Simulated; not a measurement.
Relaxed-ion elastic tensor of YOF in space group R-3m (No. 166; Y on 6c, O on 6c, F on 6c) in GPa (Voigt order), PBEsol (plane waves, PAW); density 5.32 g/cm³, 12.90 Å³ per atom.

```
  239    105    101   25.3    0.0    0.0
  105    239    101  -25.3    0.0    0.0
  101    101    206    0.0    0.0    0.0
 25.3  -25.3    0.0   81.1    0.0    0.0
  0.0    0.0    0.0    0.0   81.1   25.3
  0.0    0.0    0.0    0.0   25.3   67.1
```

Task: Is the crystal mechanically stable?

Result: Yes: the smallest eigenvalue of C is 47.9 GPa.

Task: Work out the Voigt, Reuss and Hill averages.

Result: K_V = 144, K_R = 143, K_H = 144; G_V = 71.1, G_R = 63.5, G_H = 67.3 GPa.

Task: Give Young's modulus, Poisson's ratio, Pugh's ratio and the universal anisotropy index.

Result: E = 9KG/(3K + G) = 175 GPa; ν = 0.30; K/G = 2.13 (ductile by the Pugh limit of 1.75); A_U = 5G_V/G_R + K_V/K_R − 6 = 0.61.

Task: Estimate the sound speeds and the Debye temperature.

Result: v_l = √((K + 4G/3)/ρ) = 6620 m/s, v_t = √(G/ρ) = 3560 m/s, mean 3970 m/s; Θ = (h/k)(3n/4πV)^(1/3) v_m = 504 K.

Task: Solve the Christoffel equation for the three sound speeds along x, y, z.

Result: Eigenvalues of C_ijkl n_j n_l equal ρv². In km/s, slowest first: x 3.00, 4.34, 6.70; y 3.55, 3.81, 6.76; z 3.91, 3.91, 6.23.

Task: How much does each axis shrink under pressure?

Result: Linear compressibilities β_i = Σ_j S_ij (j = 1 to 3): x 2.1, y 2.1, z 2.8 per TPa.

The workflow started from a Materials Project entry (that database holds measured and hypothetical structures alike); the Crystallography Open Database files this formula in space group No. 166, but the cells were not matched. Its standing as an ambient phase is unchecked. Symmetry was held in the PBEsol relaxation; its stability against distortions is not shown here. The run is not spin-polarised.

Potentials: the earlier of the program's two PAW sets. The files were generated under PBE; for other functionals the program regenerates the frozen cores, and for LDA and PBEsol the local potential too.
